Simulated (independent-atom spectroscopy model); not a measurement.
Model calculation of the refractive index n = 1 − δ + i β from Henke atomic scattering factors, independent atoms; the tables cover 30 eV to 30 keV.

The intended calculation: Ce₅Dy₂O₁₃, density 7.256 g/cm³, photon energy 524.9 eV.

Task: The run returned δ = 2.055e+00 and β = 7.170e-01. What was wrong with the input?

Result: The density was typed in kg/m³, 1000 times too large, and δ and β scale with it. The sound input gives δ = 2.055e-03 and β = 7.170e-04. The typed input was:

```yaml
formula: Ce5Dy2O13
density: 7256   # g/cm3
photon_energy: 524.9   # eV
```
